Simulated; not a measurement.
CuC₆:
```
CELL_PARAMETERS angstrom
      0.00000     3.73441    -2.16116
      0.00000     3.73441     2.16116
      3.98073     0.00000     0.00000
ATOMIC_POSITIONS crystal
  C  0.03133 0.96867 0.00000
  C  0.03409 0.62732 0.00000
  C  0.36936 0.29846 0.00000
  C  0.37268 0.96591 0.00000
  C  0.70154 0.63064 0.00000
  C  0.69594 0.30406 0.00000
  Cu 0.11086 0.88914 0.50000
```

Relaxed with PBEsol. Special points in fractions of this cell's reciprocal vectors: Γ (0.000, 0.000, 0.000); Y (0.500, 0.500, 0.000); F0 (0.334, 0.666, 0.000); Δ0 (-0.334, 0.334, 0.000); Z (0.000, 0.000, 0.500); B0 (-0.334, 0.334, 0.500); G0 (0.334, 0.666, 0.500); T (0.500, 0.500, 0.500); S (0.000, 0.500, 0.000); R (0.000, 0.500, 0.500).

Task: List the band energies nearest the Fermi level at these points for DFT-PBEsol with PAW potentials.

Result: In eV from the Fermi level; about four levels below and three above (degenerate sets whole), none deeper than 8.9 eV; points with the same levels are listed once.

```
k                     below           above
--  -----------------------  --------------
Γ   -0.96 -0.85 -0.75 -0.25  6.48 6.73 6.82
Y   -3.28 -3.26 -3.12 -2.91  0.63 1.07 1.91
F0  -3.19 -3.15 -3.11 -2.88  0.94 2.76 2.79
Z   -2.22 -1.44 -1.32 -1.14  3.85 5.24 6.31
B0  -3.25 -3.16 -3.13 -3.04  2.45 2.68 2.98
T   -3.18 -3.04 -2.42 -0.97  4.22 4.44 5.51
S   -3.18 -3.09 -3.05 -2.49  0.63 0.67 1.88
R   -3.21 -3.04 -2.97 -0.57  4.13 4.56 5.44
```

Space group Amm2. The start of the workflow was typed in or built on a structure type; neither database checked (COD, Materials Project) lists it. Its standing as an ambient phase is unchecked. Symmetry was held in the PBEsol relaxation. At this level the phase is dynamically unstable (imaginary phonons). No spin polarisation was allowed. Its formation energy is positive at this level, so the cell may be metastable or incomplete.

Potentials: the earlier of the program's two PAW sets. The files were generated under PBE; for other functionals the program regenerates the frozen cores, and for LDA and PBEsol the local potential too.
